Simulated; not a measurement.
Si:
Space group I4/mmm (No. 139); a = 6.650 Å, b = 6.650 Å, c = 3.844 Å, α = 90.00°, β = 90.00°, γ = 90.00°

```json
[
 {"atom": "Si", "site": "8h", "symmetry": "m.2m", "x": "0.1787", "y": "0.1787", "z": "0.0000"}
]
```
(The calculation used a cell of 4 atoms; values per cell refer to that cell.)

Relaxed at zero pressure with DFT-HSE06 with PAW potentials.

Problem. The volume is raised by 3 % and shape and atoms relax at that volume. What pressure results, and how do the axes share the change?

Solution. -2.5 GPa; a 1.1 %, b 1.1 %, c 0.9 %; the energy rises by 5 meV/atom.

Problem. The gap sampled on the k-mesh is 0.79 eV before. And after?

Solution. 0.88 eV.

Problem. Give the new structure.

Solution. 
Space group I4/mmm (No. 139); a = 6.7207 Å, b = 6.7207 Å, c = 3.8771 Å, α = 90.00°, β = 90.00°, γ = 90.00°

```
atom  site  symmetry       x       y       z
----  ----  --------  ------  ------  ------
Si      8h      m.2m  0.1785  0.1785  0.0000
```

The phase is kept; no other phase was compared at this pressure.

The first step of the workflow began from a Materials Project structure, measured or hypothetical; the Crystallography Open Database copy checked does not list it. It is not the phase usual at ambient conditions (space group No. 227). Symmetry was held in the HSE06 relaxation; whether a distortion lowers the energy is not shown.

Potentials: the later of the program's two PAW sets.
